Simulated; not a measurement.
A scan (energy against volume; even scaling of the relaxed cell, symmetry kept) gave these values. Method: PBEsol (plane waves to 420 eV, PAW, scalar-relativistic).

- Bulk modulus at fixed cell shape B₀ (third-order Birch-Murnaghan fit): 130 GPa
- Pressure derivative B₀′ (fit): 4.5
- Equilibrium volume of the fit: 15.96 Å³/atom

**Question.** Of these crystals, all scanned alike, which one is it?
(A) La₂O₃ (space group P-3m1)
(B) hypothetical BN (space group P6_422)
(C) Ga₂S₃ (space group Cc)
(D) B₁₃C₂ (space group R-3m)

**Answer.** A, La₂O₃ (space group P-3m1). The others have, for the bulk modulus at fixed cell shape: Ga2S3 36.3 GPa, B13C2 229 GPa, BN 390 GPa

All were relaxed with their symmetry unable to fall. BN was placed on the given prototype; in this space group it isn't among the measured cells at hand, so it is a hypothetical phase, unless it forms under other conditions; the measured ambient cells at hand have space group No. 186 or 194 or 216. La2O3 is run without spin polarisation. The relaxation of BN began in P3_121 and ended in this group. The relaxation of La2O3 began in C2/m and ended in this group. This structure of B13C2 comes from the Materials Project and wasn't matched to a measured cell, so whether it has been observed is unchecked. With the shape held, the modulus is that of even scaling; a crystal free to change shape is softer.

(A scan under strain: stresses follow from slopes of the energy per volume, elastic moduli from its curvatures.)
